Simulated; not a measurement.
## Notes on ZnP₂

```
Zn P
1.0
     5.27129    0.00000    0.00000
     0.00000    5.27129    0.00000
     0.00000    0.00000    3.51165
Zn P
2 4
Direct
  0.00000 0.00000 0.00000
  0.50000 0.50000 0.50000
  0.30350 0.30350 0.00000
  0.19650 0.80350 0.50000
  0.69650 0.69650 0.00000
  0.80350 0.19650 0.50000
```

Method: PBE, with U_eff = 2.71 eV on Zn d (all-electron-ortho-atomic projectors), no spin polarisation; PAW, plane waves to 420 eV, 7×7×10 Γ-centred mesh, fermi-dirac occupations (width 0.1 eV), atoms fixed.

- Forces: Nearly at rest: the largest force is 0.016 eV/Å.
- Electronic structure: It is a metal, with about 3.6 states/eV a cell as the mean within 0.25 eV of the Fermi level, mostly P p (87 %).
- Stress: The pressure is 17.7 GPa (compression positive), so with the atoms held at these fractions the cell would first expand. The principal stresses 15.7, 15.7, 21.6 GPa differ, so its shape would change too.
- Charges: Bader charges in e: Zn +0.41, P -0.21. In the mean Zn gives up most and P takes most.

Origin: a known structure type with other elements, at an estimated volume, so it need not be a known compound. 

The run behind this (6 atoms in its input) took 81 s of wall time on one thread (processor not recorded). The program was a development build.
